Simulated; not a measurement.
**Property card for two-dimensional WAs$_{4}$Ge$_{2}$**

WAs₄Ge₂:
```yaml
crystal:
  lattice:
    - [3.69318, 0.00000, 0.00000]
    - [-1.84659, 3.19839, 0.00000]
    - [0.00000, 0.00000, 47.00000]
  atoms:
    - { symbol: As, position: [0.33333, 0.66667, 0.39179] }
    - { symbol: Ge, position: [0.66667, 0.33333, 0.41677] }
    - { symbol: As, position: [0.66667, 0.33333, 0.46890] }
    - { symbol: W, position: [0.00000, 0.00000, 0.50000] }
    - { symbol: As, position: [0.66667, 0.33333, 0.53110] }
    - { symbol: Ge, position: [0.66667, 0.33333, 0.58323] }
    - { symbol: As, position: [0.33333, 0.66667, 0.60821] }
```
Free-standing layer in the xy plane with vacuum along z and no interaction between images.

Method: the unnamed program at the PBE level (PAW). Lattice and atoms are relaxed at this level; other levels are named.

### Structure

```
Property                                    Result
-------------------------------------  -----------
In-plane lattice                       a = 3.693 Å
Distance between the outermost nuclei      10.17 Å
```

### Electronic structure

```
Quantity                                                                         Value
--------------------------------------------------------------------  ----------------
Band gap                                                              0.45 eV (direct)
Valence-band maximum                                                              at K
Conduction-band minimum                                                           at K
Ionisation potential (Kohn–Sham)                                               4.85 eV
Electron affinity (Kohn–Sham)                                                  4.40 eV
Electron effective mass, in the valley at K                                    0.38 mₑ
Hole effective mass, in the valley at K                                        0.30 mₑ
Electron effective mass with spin–orbit coupling, in the valley at K           0.10 mₑ
Hole effective mass with spin–orbit coupling, in the valley at K              0.093 mₑ
Gap with spin–orbit coupling                                                   0.15 eV
```

Space group P-6m2 (MA2Z4 (prismatic core, outer Z over the empty site)-type). The layer was typed in or built on a layer type; whether it exists free-standing was not checked. The cell was relaxed with PBE under the symmetry of its start; whether a distortion lowers the energy is not shown. The run is not spin-polarised. Spin–orbit coupling is left out wherever it is not named.

Potentials: the later of the program's two PAW sets.
